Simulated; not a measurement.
An input and the part of its output that reports the observables at the nuclei.

The start is a refined structure from the COD.

```yaml
crystal:
  lattice:
    - [9.0589, 0.0, 0.0]
    - [0.0, 5.6406, 0.0]
    - [-0.0403007454, 0.0, 9.4633141874]
  atoms:
    - { symbol: Cs, position: [0.17753, 0.88599, 0.01413] }
    - { symbol: Cs, position: [0.82247, 0.38599, 0.98587] }
    - { symbol: Cs, position: [0.32266, 0.9272, 0.51357] }
    - { symbol: Cs, position: [0.67734, 0.4272, 0.48643] }
    - { symbol: Cd, position: [0.07374, 0.43844, 0.34128] }
    - { symbol: Cd, position: [0.92626, 0.93844, 0.65872] }
    - { symbol: Cd, position: [0.59641, 0.87802, 0.16327] }
    - { symbol: Cd, position: [0.40359, 0.37802, 0.83673] }
    - { symbol: P, position: [0.6014, 0.8789, 0.8111] }
    - { symbol: P, position: [0.3986, 0.3789, 0.1889] }
    - { symbol: P, position: [0.9176, 0.9023, 0.3071] }
    - { symbol: P, position: [0.0824, 0.4023, 0.6929] }
    - { symbol: O, position: [0.9394, 0.6853, 0.2102] }
    - { symbol: O, position: [0.0606, 0.1853, 0.7898] }
    - { symbol: O, position: [0.4213, 0.1147, 0.2248] }
    - { symbol: O, position: [0.5787, 0.6147, 0.7752] }
    - { symbol: O, position: [0.6844, 0.9028, 0.954] }
    - { symbol: O, position: [0.3156, 0.4028, 0.046] }
    - { symbol: O, position: [0.4491, 0.0058, 0.8159] }
    - { symbol: O, position: [0.5509, 0.5058, 0.1841] }
    - { symbol: O, position: [0.9911, 0.1196, 0.2402] }
    - { symbol: O, position: [0.0089, 0.6196, 0.7598] }
    - { symbol: O, position: [0.994, 0.8322, 0.4475] }
    - { symbol: O, position: [0.006, 0.3322, 0.5525] }
    - { symbol: O, position: [0.7524, 0.9476, 0.3328] }
    - { symbol: O, position: [0.2476, 0.4476, 0.6672] }
    - { symbol: O, position: [0.6948, 0.9909, 0.6932] }
    - { symbol: O, position: [0.3052, 0.4909, 0.3068] }
kpoints:
  mp_grid: { grid: [3, 4, 3] }
scf:
  occupations: { method: fermi_dirac, width: 0.02 }
hamiltonian:
  xc: pbe
  pseudopotentials: { kind: paw }
output:
  forces: true
  stress: true
  populations: true
  efg:
    quadrupole_moments_barn: { Cs: -0.00343, O: -0.02558 }
    contact_densities: true
relax:
  f_tol: 0.02
  max_steps: 60
```

```sh
dft run input.yaml --threads 1 --pin off --max-ram 3072MiB --backend cpu --events-out ev --progress --plain --runs-dir out
```

The run relaxes the ions first, and the block belongs to the relaxed positions.

Of the output, the block on the nuclei alone is shown; the set-up, the SCF iterations, energies, forces and stress are cut. One atom of each set with nearly equal values is shown.

```
--- PAW observables at the nuclei: V_zz in 10²¹ V/m², potentials from the cell's mean, atoms counted from 1 ---
  atom   1  Cs V_zz =    +4.305145   η = 0.7879   by run symmetry: allowed   C_q = -0.3571 MHz
            electrostatic potential = -9376.025021 V   contact ρ = 1900603.236867 e/Å³
  atom   3  Cs V_zz =    +8.369074   η = 0.7417   by run symmetry: allowed   C_q = -0.6941 MHz
            electrostatic potential = -9375.281237 V   contact ρ = 1900601.933432 e/Å³
  atom   5  Cd V_zz =    +3.656216   η = 0.8803   by run symmetry: allowed
            electrostatic potential = -7704.544381 V   contact ρ = 1035856.268719 e/Å³
  atom   7  Cd V_zz =    -5.454093   η = 0.8355   by run symmetry: allowed
            electrostatic potential = -7704.333064 V   contact ρ = 1035860.577530 e/Å³
  atom   9  P  V_zz =    -0.174462   η = 0.3599   by run symmetry: allowed
            electrostatic potential = -1491.071094 V   contact ρ = 16008.196899 e/Å³
  atom  11  P  V_zz =    +1.012422   η = 0.6479   by run symmetry: allowed
            electrostatic potential = -1491.264753 V   contact ρ = 16008.397421 e/Å³
  atom  13  O  V_zz =    +7.948093   η = 0.5627   by run symmetry: allowed   C_q = -4.9161 MHz
            electrostatic potential = -622.779663 V   contact ρ = 2157.313137 e/Å³
  atom  15  O  V_zz =    +9.533666   η = 0.4431   by run symmetry: allowed   C_q = -5.8968 MHz
            electrostatic potential = -622.421633 V   contact ρ = 2156.664095 e/Å³
  atom  17  O  V_zz =    +9.416527   η = 0.4801   by run symmetry: allowed   C_q = -5.8243 MHz
            electrostatic potential = -622.474876 V   contact ρ = 2156.806107 e/Å³
  atom  19  O  V_zz =    +9.038826   η = 0.4634   by run symmetry: allowed   C_q = -5.5907 MHz
            electrostatic potential = -622.465212 V   contact ρ = 2156.869291 e/Å³
  atom  21  O  V_zz =    +9.170577   η = 0.4238   by run symmetry: allowed   C_q = -5.6722 MHz
            electrostatic potential = -622.686462 V   contact ρ = 2156.749233 e/Å³
  atom  23  O  V_zz =    +8.487469   η = 0.6700   by run symmetry: allowed   C_q = -5.2497 MHz
            electrostatic potential = -622.483648 V   contact ρ = 2156.944905 e/Å³
  atom  25  O  V_zz =    +8.577196   η = 0.6565   by run symmetry: allowed   C_q = -5.3052 MHz
            electrostatic potential = -622.522733 V   contact ρ = 2157.085684 e/Å³
  atom  27  O  V_zz =    +9.059760   η = 0.5535   by run symmetry: allowed   C_q = -5.6037 MHz
            electrostatic potential = -622.422335 V   contact ρ = 2156.845789 e/Å³
```

The relaxation (8 steps) took 15 min of wall time (15 min of CPU time) and 1.3 GiB at its peak, on 1 thread of Arm Neoverse V1 (aarch64; 8 cores open to the job, memory cap 3.0 GiB, no GPU), a shared host with a load of 0.7 a core.

Without spin–orbit coupling (the program notes it for Cd and Cs) the gradients can shift by some per cent, and by up to a factor of two, as the program warns.
